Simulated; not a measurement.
Crystals of one structure type (anti-CdI2 type), relaxed and computed with PBE (plane waves, PAW).

```csv
crystal,a (Å),V (Å³/atom),B₀ by P(V) fit (GPa),ΔH_f (eV/atom)
Y2N,3.511,21.26,72.3,-1.04
Mo2N,2.865,12.23,287,-0.08
Ta2N,3.099,13.55,268,-0.80
W2N,2.818,12.35,328,0.09
```

Constructed cells (a structure type filled with these elements, in neither database checked): Y2N, anti-CdI2 type; Mo2N, anti-CdI2 type; W2N, anti-CdI2 type. All cells were relaxed under the symmetry of their starts (and spin orders); stability against distortions was not tested throughout. Rows with no word on spin ran without spin polarisation. Scalar-relativistic: spin–orbit coupling is off unless named, which matters more the heavier the elements.

Potentials: the later of the program's two PAW sets.

Formation energies count from the lowest solids of the elements computed at the same level, not from gases.
